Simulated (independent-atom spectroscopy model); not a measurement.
Calculated: specular X-ray reflectivity by Parratt recursion with Névot-Croce roughness and Henke factors; no beam divergence or background; θ is the grazing angle of incidence, not 2θ. Photon energy 8047.8 eV (λ = 1.5406 Å).

Question: A film of Pd lies on SrTiO₃ (density 5.12 g/cm³, roughness 0.39 nm). What thickness, density and surface roughness give this curve?

| θ (°) | log₁₀ R |
| --- | --- |
| 0.07 | -0.01 |
| 0.09 | -0.02 |
| 0.11 | -0.02 |
| 0.13 | -0.02 |
| 0.15 | -0.03 |
| 0.17 | -0.03 |
| 0.19 | -0.04 |
| 0.21 | -0.04 |
| 0.23 | -0.05 |
| 0.25 | -0.05 |
| 0.27 | -0.06 |
| 0.29 | -0.06 |
| 0.31 | -0.07 |
| 0.33 | -0.08 |
| 0.35 | -0.09 |
| 0.37 | -0.11 |
| 0.39 | -0.13 |
| 0.41 | -0.17 |
| 0.43 | -0.23 |
| 0.45 | -0.38 |
| 0.47 | -0.57 |
| 0.49 | -0.82 |
| 0.51 | -0.89 |
| 0.53 | -1.05 |
| 0.55 | -1.29 |
| 0.57 | -1.21 |
| 0.59 | -1.33 |
| 0.61 | -1.64 |
| 0.63 | -1.56 |
| 0.65 | -1.50 |
| 0.67 | -1.73 |
| 0.69 | -2.01 |
| 0.71 | -1.82 |
| 0.73 | -1.76 |
| 0.75 | -1.99 |
| 0.77 | -2.32 |
| 0.79 | -2.12 |
| 0.81 | -1.98 |
| 0.83 | -2.14 |
| 0.85 | -2.53 |

Answer: The curve was made with thickness 42.3 nm, density 10.98 g/cm³ and roughness 0.47 nm. In a fit the fringe spacing fixes the thickness, the fringe contrast, and the critical angle where the film's is the higher one, the density, and the decay at high angle the roughness.
